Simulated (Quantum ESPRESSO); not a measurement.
**An isovalent swap in SrO$_{2}$: field gradients**

Host, cell and atoms relaxed with PBE and no dispersion term (field gradients by PBE PAW (JTH datasets; density from pw.x of a modified build of Quantum ESPRESSO, gradients reconstructed from it by a script), 22.5 Ha, k-mesh 6×6×4 through Γ):

| site | site symmetry | Vzz (a.u.) | η_Q | ∣C_Q∣ (MHz) |
|---|---|---|---|---|
| Sr (atoms 1, 4) | 4/mmm | 0.087 | 0.00 | 6.24 (⁸⁷Sr) |
| O (atoms 2, 3, 5, 6) | 4mm | 3.069 | 0.00 | 18.5 (¹⁷O) |

Its cell: a = b = 3.562 Å, c = 6.801 Å, α = β = γ = 90.00°.

Changed cell (atom 2 is the new one; 22.5 Ha, k-mesh 6×6×4 through Γ):

```
CELL_PARAMETERS angstrom
      3.67552     0.00000     0.00000
      0.00000     3.67552     0.00000
      0.00000     0.00000     7.85430
ATOMIC_POSITIONS crystal
  Sr 0.00000 0.00000 0.97432
  S  0.00000 0.00000 0.39968
  O  0.50000 0.50000 0.06311
  Sr 0.50000 0.50000 0.56559
  O  0.50000 0.50000 0.87214
  O  0.00000 0.00000 0.62515
```
The cell was made here from a computed Materials Project entry: one of 4 O replaced by S, cell and atoms relaxed (PBE without dispersion, pw.x of Quantum ESPRESSO, symmetry kept). The parent is SrO2 in I4/mmm; whether this form has been observed was not checked. The swapped cell is a model, not a known phase. Stability against distortions was not tested.

Quadrupole moments taken as inputs (sizes, barn, from the tables of PySCF and pymatgen): ⁸⁷Sr 0.305, ¹⁷O 0.0256, ³³S 0.0678.

Convention: |Vzz| is the largest principal value, η_Q = (Vxx − Vyy)/Vzz, |C_Q| = |eQVzz/h|. Cores are frozen. Against all-electron runs on small test molecules, this scheme's |Vzz| missed by −3 % on S, −2 to +6 % on O. Sr had no test against all-electron runs.

Task: What do the sites of the changed cell show?

Result: 
| site | distance to atom 2 (Å) | Vzz (a.u.) | η_Q | ∣C_Q∣ (MHz) |
|---|---|---|---|---|
| Sr1 (atom 1) | 3.34 | 0.244 | 0.00 | 17.5 |
| S (atom 2) | – | 3.865 | 0.00 | 61.6 |
| O1 (atom 3) | 3.71 | 3.205 | 0.00 | 19.3 |
| Sr2 (atom 4) | 2.91 | -0.190 | 0.00 | 13.6 |
| O2 (atom 5) | 4.53 | 2.718 | 0.00 | 16.3 |
| O3 (atom 6) | 1.77 | 2.042 | 0.00 | 12.3 |
The swap repeats in every cell, so this is an ordered compound and not a dilute impurity.
